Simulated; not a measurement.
MgO (rock salt, Fm-3m) under volume change, plane-wave PAW r²SCAN, scaled uniformly.

```json
[
 {"V (Å³/atom)": "8.453", "E − E(relaxed) (meV/atom)": "46.1", "P (GPa)": "19.10", "gap on the k-mesh (eV)": "6.70"},
 {"V (Å³/atom)": "8.732", "E − E(relaxed) (meV/atom)": "19.4", "P (GPa)": "11.74", "gap on the k-mesh (eV)": "6.34"},
 {"V (Å³/atom)": "9.010", "E − E(relaxed) (meV/atom)": "4.6", "P (GPa)": "5.44", "gap on the k-mesh (eV)": "6.00"},
 {"V (Å³/atom)": "9.289", "E − E(relaxed) (meV/atom)": "0.0", "P (GPa)": "0.03", "gap on the k-mesh (eV)": "5.69"},
 {"V (Å³/atom)": "9.568", "E − E(relaxed) (meV/atom)": "4.1", "P (GPa)": "-4.62", "gap on the k-mesh (eV)": "5.39"},
 {"V (Å³/atom)": "9.846", "E − E(relaxed) (meV/atom)": "15.7", "P (GPa)": "-8.61", "gap on the k-mesh (eV)": "5.11"},
 {"V (Å³/atom)": "10.125", "E − E(relaxed) (meV/atom)": "33.7", "P (GPa)": "-12.03", "gap on the k-mesh (eV)": "4.85"}
]
```

What does a third-order Birch–Murnaghan fit give for V₀, B₀ and B′?

V₀ = 9.29 Å³/atom, B₀ = 167 GPa, B′ = 4.1.

How does the gap respond to pressure near equilibrium?

dE_g/d ln V ≈ -10.2 eV, so dE_g/dP = −(dE_g/d ln V)/B₀ ≈ 61 meV/GPa (for the gap sampled on this mesh).

Symmetry was held in the r²SCAN relaxation; phonons on a q-mesh show no instability.

Potentials: the later of the program's two PAW sets.
